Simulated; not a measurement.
Input:

Input:
```yaml
crystal:
  lattice:
    - [7.3776782821, 0.0, 0.0]
    - [0.0, 6.4269170237, 0.0]
    - [0.0, 0.0, 6.1296165852]
  atoms:
    - { symbol: Zn, position: [0.5, 0.1569487339, 0.9997982671] }
    - { symbol: Zn, position: [0.0, 0.8430512661, 0.4997982671] }
    - { symbol: Cu, position: [0.7491366691, 0.3297394672, 0.5068704897] }
    - { symbol: Cu, position: [0.7508633309, 0.6702605328, 0.0068704897] }
    - { symbol: Cu, position: [0.2508633309, 0.3297394672, 0.5068704897] }
    - { symbol: Cu, position: [0.2491366691, 0.6702605328, 0.0068704897] }
    - { symbol: Ge, position: [0.5, 0.8331679935, 0.499575839] }
    - { symbol: Ge, position: [0.0, 0.1668320065, 0.999575839] }
    - { symbol: S, position: [0.5, 0.8204394804, 0.8680528615] }
    - { symbol: S, position: [0.0, 0.1795605196, 0.3680528615] }
    - { symbol: S, position: [0.5, 0.1636718545, 0.3797073445] }
    - { symbol: S, position: [0.0, 0.8363281455, 0.8797073445] }
    - { symbol: S, position: [0.754345734, 0.3400324424, 0.8740673543] }
    - { symbol: S, position: [0.745654266, 0.6599675576, 0.3740673543] }
    - { symbol: S, position: [0.245654266, 0.3400324424, 0.8740673543] }
    - { symbol: S, position: [0.254345734, 0.6599675576, 0.3740673543] }
kpoints:
  mp_grid: { grid: [4, 5, 5] }
basis: { xc_grid: 2 }
hamiltonian:
  xc: pbesol
  pseudopotentials: { kind: paw }
scf:
  occupations: { method: gaussian, width: 0.01 }
relax:
  f_tol: 0.002
  max_steps: 60
  cell: { stress_tol: 0.015 }
output: { eigenvalues: true }
```

Output (shortened):

```
Pseudopotential: Zn, paw, valence charge 12
Pseudopotential: Cu, paw, valence charge 19
Pseudopotential: Ge, paw, valence charge 14
Pseudopotential: S, paw, valence charge 6
Functional definition: PBEsol
Crystal: 16 atoms, lattice volume = 290.640 Å³
Basis set: ecut = 420 eV, 5685 PW (Γ), exchange–correlation on 100×90×90 points (8 copies of the dense FFT grid, shifted against one another)
Bands: 106, of which v1, the nominal top of the filled ones, is band 88 counted from 1 (87 counted from 0)
Symmetry: 4 space group operations
Space group: Pmn21 (ITA 31), of the structure as read, at distance tolerance 6.6e-5 Å
k-points: 27 of 100 (time reversal used)
SCF iter   1: F=—  HF=-48510.766812 eV  |F-HF|=—  |Δ(HF+E_count)|=         —  Δρ=9.45e-3  dr2=1.85e-1  ethr=1.77e-3  ⟨swp⟩=6.1  Hψ=11235  notcnv=0  defer=31
preconditioner: auto → Resta (q_TF=auto, 2.509 Å⁻¹)
SCF iter   2: F=—  HF=-48510.761825 eV  |F-HF|=—  |Δ(HF+E_count)|=   4.99e-3  Δρ=8.74e-3  dr2=1.57e-1  ethr=1.05e-4  ⟨swp⟩=2.0  Hψ=5869  notcnv=0  defer=287
SCF iter   3: F=—  HF=-48510.727967 eV  |F-HF|=—  |Δ(HF+E_count)|=   3.39e-2  Δρ=2.78e-3  dr2=1.76e-2  ethr=8.91e-5  ⟨swp⟩=2.0  Hψ=3681  notcnv=0  defer=287
SCF iter   4: F=—  HF=-48510.724886 eV  |F-HF|=—  |Δ(HF+E_count)|=   3.08e-3  Δρ=6.90e-4  dr2=1.22e-3  ethr=1.00e-5  ⟨swp⟩=2.1  Hψ=4251  notcnv=0  defer=287
SCF iter   5: F=—  HF=-48510.724621 eV  |F-HF|=—  |Δ(HF+E_count)|=   2.66e-4  Δρ=2.55e-4  dr2=2.11e-4  ethr=6.94e-7  ⟨swp⟩=2.0  Hψ=3558  notcnv=0  defer=287
SCF iter   6: F=—  HF=-48510.724679 eV  |F-HF|=—  |Δ(HF+E_count)|=   5.82e-5  Δρ=1.16e-4  dr2=3.22e-5  ethr=1.20e-7  ⟨swp⟩=2.0  Hψ=3980  notcnv=0  defer=287
SCF iter   7: F=—  HF=-48510.724578 eV  |F-HF|=—  |Δ(HF+E_count)|=   1.01e-4  Δρ=4.01e-5  dr2=3.40e-6  ethr=1.83e-8  ⟨swp⟩=2.0  Hψ=4517  notcnv=0  defer=287
SCF iter   8: F=—  HF=-48510.724579 eV  |F-HF|=—  |Δ(HF+E_count)|=   1.58e-6  Δρ=2.01e-5  dr2=1.07e-6  ethr=1.93e-9  ⟨swp⟩=2.0  Hψ=4519  notcnv=0  defer=287
SCF iter  10: F=-48510.724580 eV  HF=-48510.724580 eV  |F-HF|=3.43e-9  |Δ(HF+E_count)|=   4.21e-8  Δρ=2.78e-6  dr2=1.76e-8  ethr=5.68e-11  ⟨swp⟩=9.7  Hψ=12246  notcnv=0
SCF 1 converged in 10 iterations: F = -48510.724580 eV  dr2 = 1.76e-8
relax step   1: F+E_penalty+E_count = -48510.72457998 eV  Δ(F+E_penalty+E_count) = +0.000e0 eV  max|allowed force component| = 4.085e-3 eV/Å  Δτ_max = 0.0000 Å  P = -0.001 GPa  Ω = 290.640 Å³  (10 SCF iters, dr2 threshold 1.00e-7 eV, accepted)
Crystal: 16 atoms, lattice volume = 290.640 Å³
Basis set: ecut = 420 eV, 5681 PW (Γ), exchange–correlation on 100×90×90 points (8 copies of the dense FFT grid, shifted against one another)
iter 1 solved again at ethr=1.41e-9 eV; its pass at ethr=3.10e-3 eV (dr2=2.48e-6 eV) is discarded
SCF iter   1: F=—  HF=-48510.724495 eV  |F-HF|=—  |Δ(HF+E_count)|=         —  Δρ=4.78e-5  dr2=2.83e-6  ethr=1.41e-9  ⟨swp⟩=3.0  Hψ=11718  notcnv=0
preconditioner: auto → Resta (q_TF=auto, 2.509 Å⁻¹)
SCF iter   2: F=—  HF=-48510.724594 eV  |F-HF|=—  |Δ(HF+E_count)|=   9.88e-5  Δρ=2.59e-5  dr2=8.85e-7  ethr=1.41e-9  ⟨swp⟩=2.0  Hψ=4524  notcnv=0
SCF iter   3: F=—  HF=-48510.724594 eV  |F-HF|=—  |Δ(HF+E_count)|=   1.14e-7  Δρ=2.87e-5  dr2=1.53e-6  ethr=5.03e-10  ⟨swp⟩=2.0  Hψ=5177  notcnv=0  recentre
SCF iter   4: F=—  HF=-48510.724594 eV  |F-HF|=—  |Δ(HF+E_count)|=   3.14e-7  Δρ=2.89e-6  dr2=2.55e-8  ethr=5.03e-10  ⟨swp⟩=2.0  Hψ=3860  notcnv=0
SCF iter   5: F=—  HF=-48510.724594 eV  |F-HF|=—  |Δ(HF+E_count)|=  9.68e-10  Δρ=7.58e-7  dr2=2.04e-9  ethr=1.45e-11  ⟨swp⟩=2.1  Hψ=4389  notcnv=0
SCF iter   6: F=-48510.724594 eV  HF=-48510.724594 eV  |F-HF|=8.73e-10  |Δ(HF+E_count)|=  4.66e-10  Δρ=5.73e-7  dr2=6.62e-10  ethr=1.00e-12  ⟨swp⟩=4.1  Hψ=9415  notcnv=0
SCF 2 converged in 6 iterations: F = -48510.724594 eV  dr2 = 6.62e-10
relax step   2: F+E_penalty+E_count = -48510.72459390 eV  Δ(F+E_penalty+E_count) = -1.392e-5 eV  max|allowed force component| = 2.642e-3 eV/Å  Δτ_max = 0.0005 Å  P = -0.001 GPa  Ω = 290.640 Å³  energy of the carried Pulay correction = +8.237e-8 eV  (6 SCF …
Crystal: 16 atoms, lattice volume = 290.637 Å³
iter 1 solved again at ethr=1.58e-9 eV; its pass at ethr=3.10e-3 eV (dr2=2.77e-6 eV) is discarded
SCF iter   1: F=—  HF=-48510.724501 eV  |F-HF|=—  |Δ(HF+E_count)|=         —  Δρ=4.87e-5  dr2=2.86e-6  ethr=1.58e-9  ⟨swp⟩=2.2  Hψ=10808  notcnv=0
preconditioner: auto → Resta (q_TF=auto, 2.509 Å⁻¹)
SCF iter   2: F=—  HF=-48510.724599 eV  |F-HF|=—  |Δ(HF+E_count)|=   9.80e-5  Δρ=2.70e-5  dr2=9.32e-7  ethr=1.58e-9  ⟨swp⟩=2.0  Hψ=3439  notcnv=0
SCF iter   3: F=—  HF=-48510.724599 eV  |F-HF|=—  |Δ(HF+E_count)|=   1.80e-7  Δρ=3.26e-5  dr2=1.97e-6  ethr=5.29e-10  ⟨swp⟩=2.0  Hψ=5238  notcnv=0  recentre
SCF iter   4: F=—  HF=-48510.724598 eV  |F-HF|=—  |Δ(HF+E_count)|=   4.01e-7  Δρ=2.48e-6  dr2=1.87e-8  ethr=5.29e-10  ⟨swp⟩=2.0  Hψ=5130  notcnv=0
SCF iter   5: F=—  HF=-48510.724598 eV  |F-HF|=—  |Δ(HF+E_count)|=  8.15e-10  Δρ=1.33e-6  dr2=4.10e-9  ethr=1.06e-11  ⟨swp⟩=3.0  Hψ=4760  notcnv=0
SCF iter   6: F=—  HF=-48510.724598 eV  |F-HF|=—  |Δ(HF+E_count)|=  5.82e-11  Δρ=6.24e-7  dr2=8.07e-10  ethr=2.33e-12  ⟨swp⟩=2.0  Hψ=4305  notcnv=0
SCF iter   7: F=-48510.724598 eV  HF=-48510.724598 eV  |F-HF|=7.28e-12  |Δ(HF+E_count)|=  2.69e-10  Δρ=2.87e-7  dr2=2.03e-10  ethr=1.00e-12  ⟨swp⟩=4.0  Hψ=8785  notcnv=0
SCF 3 converged in 7 iterations: F = -48510.724598 eV  dr2 = 2.03e-10
relax step   3: F+E_penalty+E_count = -48510.72459846 eV  Δ(F+E_penalty+E_count) = -4.553e-6 eV  max|allowed force component| = 5.874e-4 eV/Å  Δτ_max = 0.0005 Å  P =  0.000 GPa  Ω = 290.637 Å³  energy of the carried Pulay correction = +9.581e-7 eV  (7 SCF …
Crystal: 16 atoms, lattice volume = 290.637 Å³
iter 1 solved again at ethr=1.25e-7 eV; its pass at ethr=3.10e-3 eV (dr2=2.20e-4 eV) is discarded
SCF iter   1: F=—  HF=-48510.724698 eV  |F-HF|=—  |Δ(HF+E_count)|=         —  Δρ=1.62e-5  dr2=1.69e-8  ethr=1.25e-7  ⟨swp⟩=3.9  Hψ=19180  notcnv=0
preconditioner: auto → Resta (q_TF=auto, 2.509 Å⁻¹)
SCF iter   2: F=—  HF=-48510.724590 eV  |F-HF|=—  |Δ(HF+E_count)|=   1.08e-4  Δρ=8.21e-6  dr2=4.80e-9  ethr=9.61e-12  ⟨swp⟩=3.1  Hψ=6606  notcnv=0
SCF iter   3: F=—  HF=-48510.724591 eV  |F-HF|=—  |Δ(HF+E_count)|=   1.37e-6  Δρ=1.91e-6  dr2=1.20e-9  ethr=2.73e-12  ⟨swp⟩=2.0  Hψ=4195  notcnv=0
SCF iter   4: F=—  HF=-48510.724591 eV  |F-HF|=—  |Δ(HF+E_count)|=   6.29e-8  Δρ=2.64e-7  dr2=4.45e-11  ethr=1.00e-12  ⟨swp⟩=2.0  Hψ=3764  notcnv=0
SCF iter   5: F=-48510.724591 eV  HF=-48510.724591 eV  |F-HF|=0.00e0  |Δ(HF+E_count)|=   1.11e-9  Δρ=8.40e-8  dr2=1.39e-11  ethr=1.00e-12  ⟨swp⟩=5.1  Hψ=11603  notcnv=0
SCF 4 converged in 5 iterations: F = -48510.724591 eV  dr2 = 1.39e-11
relax step   4: F+E_penalty+E_count = -48510.72459105 eV  Δ(F+E_penalty+E_count) = +7.402e-6 eV  max|allowed force component| = 5.879e-4 eV/Å  Δτ_max = 0.0000 Å  P =  0.000 GPa  Ω = 290.637 Å³  stress off target by 3.12e-3 GPa  SCF on the basis re-selected at …
basis re-selected at this cell: Δ(F+E_penalty+E_count) = +7.402e-6 eV, ΔP = +0.000 GPa vs the last step
the relaxation is at rest under the 4 symmetry operations that the run kept from its start: a minimum is not shown …
SCF converged after 5 iterations
Stability not checked: this state was not tested for a lower state beside it, because too few of the mixer's solves of this state at the end of the SCF gave a …
Free energy (F): -48510.724591 eV
Harris-Foulkes:  -48510.724591 eV  (|F-HF|=0.00e0)
Internal energy: -48510.724591 eV  (E = F + TS)
E sigma→0 (E₀):  -48510.724591 eV
Fermi energy:    8.785041 eV
--- Per-component energies (eV) ---
  E_band       = -2240.592357
  E_kinetic    = 2546.354599
  E_local      = -32245.989890  (includes V_loc(G=0)·N_el)
  E_nonlocal   = 3892.702471
  E_hartree    = 14127.820134
  E_xc         = -1545.245023
  E_vxc        = -1393.963949  (∫ρ·V_xc dr)
  E_paw        = -18740.716682  (= ΣΔE_a)
  E_vpaw       = -3295.336834  (= ΣTr[D̂ρ^β])
  E_aug_tail   = 0.000755  (compensation charges beyond the density's cutoff)
  E_ewald      = -16550.401940
  E_core_change = 4.750985  (= ΣΔE_core)
  E_smearing   =  0.000000  (= −TS)
  E_closure    = 0.000000  (closes the sum)
  Σ components = -48510.724591   (vs F -48510.724591, Δ=0.00e0)
  [band-id]    e_kinetic+e_local+e_nonlocal+2·e_hartree+e_vxc+e_vpaw+e_augmentation_tail = -2240.592580   (vs E_band -2240.592357, Δ=-2.23e-4)
--- Forces (eV/Å), atoms counted from 1 ---
  atom   1  Zn     0.00000000    -0.00025607    -0.00058795
  atom   2  Zn     0.00000000     0.00025607    -0.00058795
  atom   3  Cu     0.00007304    -0.00042684    -0.00015061
  atom   4  Cu    -0.00007304     0.00042684    -0.00015061
  atom   5  Cu    -0.00007304    -0.00042684    -0.00015061
  atom   6  Cu     0.00007304     0.00042684    -0.00015061
  atom   7  Ge     0.00000000    -0.00011267    -0.00026670
  atom   8  Ge     0.00000000     0.00011267    -0.00026670
  atom   9  S      0.00000000     0.00035742     0.00038165
  atom  10  S      0.00000000    -0.00035742     0.00038165
  atom  11  S      0.00000000     0.00006268     0.00018806
  atom  12  S      0.00000000    -0.00006268     0.00018806
  atom  13  S      0.00017552     0.00001454     0.00029302
  atom  14  S     -0.00017552    -0.00001454     0.00029302
  atom  15  S     -0.00017552     0.00001454     0.00029302
  atom  16  S      0.00017552    -0.00001454     0.00029302
  max |Σ_I F_I| component: 2.54e-7 eV/Å
--- Stress (GPa, compression-positive) ---
       -0.002997       0.000000       0.000000
        0.000000      -0.001266       0.000000
        0.000000       0.000000       0.003119
  P = ⅓ Tr σ = -0.0004 GPa (-0.004 kbar)
--- Band table (eV; the first three rows and the last of 27) ---
  k-point 0: bands = ["-103.1874", "-103.1874", "-103.1874", "-103.1874", "-60.7680", "-60.7680", "-60.7677", "-60.7677", "-60.7472", "-60.7472", "-60.7471", "-60.7470", "-60.6859", "-60.6859", "-60.6858", "-60.6857", "-17.1630", "-17.1629", "-17.1598", …
  k-point 1: bands = ["-103.1874", "-103.1874", "-103.1874", "-103.1873", "-60.7680", "-60.7680", "-60.7677", "-60.7677", "-60.7472", "-60.7472", "-60.7471", "-60.7471", "-60.6859", "-60.6859", "-60.6858", "-60.6857", "-17.1630", "-17.1629", "-17.1598", …
  k-point 2: bands = ["-103.1874", "-103.1874", "-103.1874", "-103.1874", "-60.7680", "-60.7680", "-60.7677", "-60.7677", "-60.7472", "-60.7472", "-60.7471", "-60.7471", "-60.6859", "-60.6859", "-60.6857", "-60.6857", "-17.1629", "-17.1628", "-17.1598", …
  k-point 26: bands = ["-103.1874", "-103.1874", "-103.1874", "-103.1874", "-60.7679", "-60.7679", "-60.7678", "-60.7678", "-60.7472", "-60.7472", "-60.7471", "-60.7471", "-60.6858", "-60.6858", "-60.6858", "-60.6858", "-17.1628", "-17.1628", "-17.1598", …
--- Relaxed structure (3 steps of the walk, 3 accepted, 1 SCFs on fresh bases) ---
  F+E_penalty+E_count = -48510.72459105 eV   max|allowed force component| = 5.879e-4 eV/Å   (the final SCF, on the basis selected at the relaxed cell)
  cell:  # Å, volume = 290.6371 Å³
    - [7.378034690788463, 0.0, 0.0]
    - [0.0, 6.428044248092476, 0.0]
    - [0.0, 0.0, 6.128178921715469]
  atoms:
    - { symbol: Zn, position: [0.5, 0.1569800987410198, 0.9997328088747286] }
    - { symbol: Zn, position: [0.0, 0.8430199012589804, 0.4997328088747287] }
    - { symbol: Cu, position: [0.7491107054607374, 0.3296311952727605, 0.5068446825388925] }
    - { symbol: Cu, position: [0.7508892945392628, 0.6703688047272397, 0.006844682538892299] }
    - { symbol: Cu, position: [0.25088929453926273, 0.3296311952727605, 0.5068446825388925] }
    - { symbol: Cu, position: [0.24911070546073733, 0.6703688047272397, 0.006844682538892299] }
    - { symbol: Ge, position: [0.5, 0.8330358654370348, 0.49954503982554727] }
    - { symbol: Ge, position: [0.0, 0.1669641345629654, 0.9995450398255473] }
    - { symbol: S, position: [0.5, 0.820526833522493, 0.8681421371259811] }
    - { symbol: S, position: [0.0, 0.17947316647750688, 0.3681421371259811] }
    - { symbol: S, position: [0.5, 0.1635097926624763, 0.37972393914279456] }
    - { symbol: S, position: [0.0, 0.8364902073375238, 0.8797239391427946] }
    - { symbol: S, position: [0.7543108977861839, 0.34017161211844976, 0.8740883550265823] }
    - { symbol: S, position: [0.7456891022138163, 0.6598283878815502, 0.37408835502658216] }
    - { symbol: S, position: [0.24568910221381643, 0.34017161211844976, 0.8740883550265823] }
    - { symbol: S, position: [0.2543108977861836, 0.6598283878815502, 0.37408835502658216] }
```

Cost: very roughly 6 core-minutes on shared cores.

Space group Pmn2_1. The first step of the workflow began from a Materials Project structure, measured or hypothetical; the Crystallography Open Database copy checked does not list it. With Zn and Ge taken as one species the cell has the higher symmetry Pmc2_1, so it may be an ordered model of a mixed-site phase. Its standing as an ambient phase is unchecked. Symmetry was held in the PBEsol relaxation; its stability against distortions is not shown here. No spin polarisation was allowed. Spin–orbit coupling is left out wherever it is not named.

Potentials: the later of the program's two PAW sets.

The program is a plane-wave DFT code.
